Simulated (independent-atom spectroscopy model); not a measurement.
## MgCo₂O₄: microprobe k-ratios

Material: MgCo₂O₄, density 5.185 g/cm³ (from a DFT-relaxed cell). Simulated microprobe data: single-scattering Monte Carlo (8000 tracks, Dirac elastic cross sections, Joy-Luo stopping), k-ratios against notional pure-element standards, absorption on the way out, no fluorescence or Coster-Kronig feeding. H to Be give no line. Absorption of lines under 1 keV comes from tables that are poor there, so their k-ratios are uncertain by tens of per cent; lines near an edge of the matrix are ill-defined too.

Beam 15 keV at normal incidence, take-off angle 40°.

```tsv
line	mass share (%)	k-ratio	k / mass fraction	escaping fraction	mean depth (nm)
Mg Kα	11.8	0.0565	0.48	0.39	350
Co Kα	57.2	0.511	0.89	0.99	240
O Kα	31.0	0.236	0.76	0.45	370
```

Run: 0.67 s of CPU time on 1 thread of Intel(R) Xeon(R) Processor @ 2.60GHz (shared host), peak memory 0.87 GiB. The time includes the standards where they had not yet been cached.
